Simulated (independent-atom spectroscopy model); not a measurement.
Simulated ion backscattering from a thin film (Rutherford cross sections with L'Ecuyer screening, mean atomic weights, no energy loss or resonances); ideal resolution, and atoms about as light as the ion give no peak. Conditions: 2.3 MeV ⁴He ions, scattering angle 170°.

Q: Which composition gives this spectrum?

```
energy (keV)  relative intensity
         834                 3.1
        2110               100.0
```

In this model the signal per atom, relative to the largest, is 0.0104 for the peak at 834, 1.00 for the peak at 2110.

A. W₂O₃
B. WO
C. W₃O
D. WO₃

A: D. Assignments: 834 O, 2110 W. Intensity over signal per atom gives O 3.1/0.0104 ≈ 300, W 100.0/1.00 ≈ 100, in the ratio 3 : 1.
